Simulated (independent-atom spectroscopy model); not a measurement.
Model calculation of the refractive index n = 1 − δ + i β from Henke atomic scattering factors, independent atoms; the tables cover 30 eV to 30 keV.

The intended calculation: SrLaAl₃O₇, density 4.162 g/cm³, photon energy 676.8 eV.

**Question.** This was typed. What does the program do?

```yaml
formula: Sr7La3AlO
density: 4.162   # g/cm3
photon_energy: 676.8   # eV
```

**Answer.** It runs and returns δ = 1.040e-03, β = 3.815e-04. The atom counts were typed in reverse order, Sr₇La₃AlO for SrLaAl₃O₇. The sound input gives δ = 1.245e-03 and β = 4.134e-04.
